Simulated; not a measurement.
A starting guess for ZnS:

```xyz
4
Lattice="3.6993 0.0000 0.0000 -1.8497 3.2037 0.0000 0.0000 0.0000 5.1559" Properties=species:S:1:pos:R:3 pbc="T T T"
Zn     0.0000     0.0000     0.0000
Zn     0.0000     0.0000     2.5780
S      0.0000     2.1358     1.2890
S      1.8497     1.0679     3.8670
```

Question: What pressure does PBE (plane waves, PAW) find here?

Answer: 11.4 GPa.

Question: Cell and atoms are relaxed under the start's symmetry. What changes?

Answer: The volume grows by 10.1 % and the energy changes by -137 meV/atom; space group P6_3/mmc. Structure at the end of this first relaxation, on a coarse k-mesh:
```xyz
4
Lattice="3.6252 0.0000 0.0000 -1.8126 3.1395 0.0000 0.0000 0.0000 5.9121" Properties=species:S:1:pos:R:3 pbc="T T T"
Zn     0.0000     0.0000     0.0000
Zn     0.0000     0.0000     2.9561
S      0.0000     2.0930     1.4780
S      1.8126     1.0465     4.4341
```

The start of the workflow was typed in or built on a structure type; neither database checked (COD, Materials Project) lists it. It is not the phase usual at ambient conditions (space group No. 186, 216). The cell was relaxed with PBE under the symmetry of its start; whether a distortion lowers the energy is not shown.

Potentials: the later of the program's two PAW sets.
